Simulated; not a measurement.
Input:

Input:
```yaml
crystal:
  lattice:
    - [2.9102303569, 0.0, 0.0]
    - [-1.4551151784, 2.5203334199, 0.0]
    - [0.0, 0.0, 7.4963462349]
  atoms:
    - { symbol: Re, position: [0.6666666667, 0.3333333333, 0.75] }
    - { symbol: Re, position: [0.3333333333, 0.6666666667, 0.25] }
    - { symbol: B, position: [0.6666666667, 0.3333333333, 0.4523507191] }
    - { symbol: B, position: [0.3333333333, 0.6666666667, 0.5476492809] }
    - { symbol: B, position: [0.3333333333, 0.6666666667, 0.9523507191] }
    - { symbol: B, position: [0.6666666667, 0.3333333333, 0.0476492809] }
kpoints:
  mp_grid: { grid: [16, 16, 6] }
basis: { xc_grid: 2 }
hamiltonian:
  xc: pbe
  pseudopotentials: { kind: paw }
scf:
  occupations: { method: gaussian, width: 0.05 }
checkpoint: { read: metal.run }
output: { bader: true, populations: true }
```

Output (shortened):

```
Pseudopotential: Re, paw, valence charge 15
Pseudopotential: B, paw, valence charge 3
Functional definition: PBE
Crystal: 6 atoms, lattice volume = 54.984 Å³
Basis set: ecut = 420 eV, 1069 PW (Γ), exchange–correlation on 40×40×108 points (8 copies of the dense FFT grid, shifted against one another)
Bands: 33, of which v1, the nominal top of the filled ones, is band 21 counted from 1 (20 counted from 0)
Symmetry: 24 space group operations
Space group: P63/mmc (ITA 194), of the structure as read, at distance tolerance 3.8e-5 Å
k-points: 120 of 1536
Stability of the state it starts from, as read at its close in the unpolarized treatment …
iter 1 solved again at ethr=1.53e-8 eV; its pass at ethr=3.10e-3 eV (dr2=6.44e-6 eV) is discarded
SCF iter   1: F=—  HF=-22362.398828 eV  |F-HF|=—  |Δ(HF+E_count)|=         —  Δρ=2.65e-7  dr2=4.63e-11  ethr=1.53e-8  ⟨swp⟩=3.5  Hψ=28136  notcnv=0
preconditioner: auto → Kerker (q_TF=auto, 2.609 Å⁻¹)
SCF iter   2: F=-22362.398828 eV  HF=-22362.398828 eV  |F-HF|=0.00e0  |Δ(HF+E_count)|=   8.79e-9  Δρ=1.20e-7  dr2=4.13e-12  ethr=1.00e-12  ⟨swp⟩=5.6  Hψ=13481  notcnv=0
SCF 1 converged in 2 iterations: F = -22362.398828 eV  dr2 = 4.13e-12
SCF converged after 2 iterations
Free energy (F): -22362.398828 eV
Harris-Foulkes:  -22362.398828 eV  (|F-HF|=0.00e0)
Internal energy: -22362.396439 eV  (E = F + TS)
E sigma→0 (E₀):  -22362.397633 eV
Entropy (-TS):   -0.002389 eV (-0.398 meV/atom)
Fermi energy:    18.187088 eV
--- Per-component energies (eV) ---
  E_band       = -196.031636
  E_kinetic    = 1282.770292
  E_local      = -2122.636395  (includes V_loc(G=0)·N_el)
  E_nonlocal   = 139.471474
  E_hartree    = 782.839899
  E_xc         = -939.657965
  E_vxc        = -764.971436  (∫ρ·V_xc dr)
  E_paw        = -17631.621692  (= ΣΔE_a)
  E_vpaw       = -296.345243  (= ΣTr[D̂ρ^β])
  E_aug_tail   = -0.000161  (compensation charges beyond the density's cutoff)
  E_ewald      = -3873.561889
  E_smearing   = -0.002389  (= −TS)
  E_closure    = 0.000000  (closes the sum)
  Σ components = -22362.398828   (vs F -22362.398828, Δ=0.00e0)
  [band-id]    e_kinetic+e_local+e_nonlocal+2·e_hartree+e_vxc+e_vpaw+e_augmentation_tail = -196.031672   (vs E_band -196.031636, Δ=-3.58e-5)
--- Band table (eV; the first three rows and the last of 120) ---
  k-point 0: bands = ["-61.9234", "-61.9232", "-23.9977", "-23.9732", "-23.5614", "-23.5614", "-23.5598", "-23.5598", "4.1031", "6.3141", "8.3277", "11.3435", "14.6429", "14.7431", "15.5873", "15.5873", "15.9124", "15.9124", "16.0940", "16.0940", "18.4089", …
  k-point 1: bands = ["-61.9234", "-61.9232", "-23.9960", "-23.9748", "-23.5613", "-23.5613", "-23.5599", "-23.5599", "4.1932", "6.0058", "8.6938", "11.2084", "14.6362", "14.7171", "15.5808", "15.5808", "15.7672", "15.7672", "16.3333", "16.3333", "18.1949", …
  k-point 2: bands = ["-61.9234", "-61.9233", "-23.9916", "-23.9794", "-23.5611", "-23.5611", "-23.5602", "-23.5602", "4.4585", "5.4297", "9.4272", "10.8094", "14.6250", "14.6649", "15.5712", "15.5712", "15.6410", "15.6410", "16.7322", "16.7322", "17.7283", …
  k-point 119: bands = ["-61.8814", "-61.8814", "-23.9862", "-23.9862", "-23.9146", "-23.9146", "-23.8857", "-23.8857", "9.1239", "9.1239", "10.7160", "10.7160", "11.2911", "11.2911", "13.5212", "13.5212", "14.1634", "14.1634", "15.6097", "15.6097", …
--- Löwdin populations: 6 sites ---
  site symbol       q [e]
     0     Re     14.2081
     1     Re     14.2081
     2      B      3.3523
     3      B      3.3523
     4      B      3.3523
     5      B      3.3523
  spilling = 0.004156 (of n_electrons = 42.000000)
--- Bader charges: 6 sites ---
  site symbol  charge [e]  shift [e]
     0     Re      0.5255     0.0016
     1     Re      0.5255     0.0016
     2      B     -0.2627     0.0008
     3      B     -0.2627     0.0008
     4      B     -0.2628     0.0008
     5      B     -0.2627     0.0008
  shift: an alarm, by how much a part of what the PAW files miss would move the charge. Where it is large, compare
  with a run on PAW files of another source; a small one proves nothing
  estimated error of the sums over rays = 4.9e-4 e
```

Cost: about 2.7 core-minutes (a rough figure) on shared cores.

Space group P6_3/mmc. The first step of the workflow began from a Materials Project structure, measured or hypothetical; the Crystallography Open Database files this formula in space group No. 194, but the cells were not matched. Its standing as an ambient phase is unchecked. The cell was relaxed with PBE under the symmetry of its start; of distortions, only those at the zone centre were tested. No spin polarisation was allowed. Scalar-relativistic: spin–orbit coupling is off unless named, which matters more the heavier the elements.

Potentials: the later of the program's two PAW sets.

The program is a plane-wave DFT code.
